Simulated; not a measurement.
NiGe (MnP type, space group Pnma): energy against volume

NiGe (MnP type, space group Pnma)

```
CELL_PARAMETERS angstrom
      5.40742     0.00000     0.00000
      0.00000     3.47344     0.00000
      0.00000     0.00000     5.84671
ATOMIC_POSITIONS crystal
  Ni 0.50562 0.25000 0.69027
  Ni 0.00562 0.25000 0.80973
  Ni 0.49438 0.75000 0.30973
  Ni 0.99438 0.75000 0.19027
  Ge 0.68992 0.25000 0.08694
  Ge 0.18992 0.25000 0.41306
  Ge 0.31008 0.75000 0.91306
  Ge 0.81008 0.75000 0.58694
```

E(V) scan at fixed shape, V₀ the volume above. The atoms relax within the cell's symmetry.

These are PBE (plane waves to 420 eV, PAW, scalar-relativistic) values and carry that method's errors. k mesh 9×13×8 (Γ-centred), Fermi-Dirac smearing 0.05 eV. E stands for the smeared free energy. Compression counts positive. With the shape held, the modulus is that of even scaling; a crystal free to change shape is softer. NiGe is run without spin polarisation. NiGe was relaxed with its symmetry unable to fall. Relaxed NiGe has the space group of a phase filed in the COD or a table of measured cells, and wasn't matched to it further. The zero of ΔE is the relaxed starting cell.

```csv
V/V₀,ΔE (meV/atom),P (GPa)
0.900,71,18.4
0.925,38,12.7
0.950,16,7.8
0.975,4,3.6
1.000,0,0.0
1.025,3,-3.1
1.050,13,-5.8
1.075,28,-8.2
1.100,48,-10.2
```

Summary:

| Quantity | Result |
|---|---|
| Pressure at the smallest volume | 18.4 GPa |
| Energy cost of the largest compression | 71 meV/atom |
| Energy cost of the largest expansion | 48 meV/atom |
| Bulk modulus at fixed cell shape B₀ (third-order Birch-Murnaghan fit) | 135 GPa |
| Pressure derivative B₀′ (fit) | 4.9 |
| Equilibrium volume of the fit | 13.73 Å³/atom |
| Pressure for 5 % compression (fit) | 7.8 GPa |

(Under strain, the slope of the energy per volume gives the stress and its curvature an elastic modulus.)
